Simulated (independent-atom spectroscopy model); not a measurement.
**GaSiRe: electron backscattering and penetration**

Material: GaSiRe, density 11.478 g/cm³ (from a cell in the Crystallography Open Database). Simulated by single-scattering Monte Carlo in a thick homogeneous target (6000 tracks per energy, so values carry statistical noise): Dirac partial-wave elastic cross sections of free atoms and continuous slowing down by the Joy-Luo formula, without straggling or secondary electrons. Tracks are followed down to 3 % of the beam energy or 100 eV, whichever is larger.

Beam tilt 45° from the normal.

| beam (keV) | backscatter coefficient | mean exit energy / beam energy | depth holding 99 % of tracks (nm) | median deposition depth (nm) | radius holding 90 % of exits (nm) |
| --- | --- | --- | --- | --- | --- |
| 3 | 0.47 | 0.73 | 46 | 12 | 25 |
| 10 | 0.49 | 0.77 | 270 | 72 | 150 |
| 15 | 0.49 | 0.78 | 500 | 140 | 280 |

Run: 0.63 s of CPU time on 1 thread of Intel(R) Xeon(R) Processor @ 2.60GHz (shared host), peak memory 0.87 GiB.
